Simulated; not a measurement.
An elastic tensor (GPa, Voigt order, standard axes) from PBEsol in a plane-wave PAW code:

```
 287   179   126   0.0   0.0   0.0
 179   287   126   0.0   0.0   0.0
 126   126   334   0.0   0.0   0.0
 0.0   0.0   0.0   177   0.0   0.0
 0.0   0.0   0.0   0.0   177   0.0
 0.0   0.0   0.0   0.0   0.0  54.0
```

Problem. Pick the material that matches.
A) ScAl3N4, P-6m2 (Pearson symbol hP8)
B) SnGe, P-6m2 (Sn on 1a, Ge on 1f)
C) Al, hcp (Mg type)
D) TaC, P-6m2 (Ta on 1a, C on 1d)

Solution. A, ScAl3N4, P-6m2 (Pearson symbol hP8)

The start of the workflow was typed in or built on a structure type; neither database checked (COD, Materials Project) lists it. Its standing as an ambient phase is unchecked. The PBEsol relaxation kept the symmetry of its start; whether a distortion lowers the energy is not shown. No spin polarisation was allowed.

Potentials: the earlier of the program's two PAW sets. The files were generated under PBE; for other functionals the program regenerates the frozen cores, and for LDA and PBEsol the local potential too.
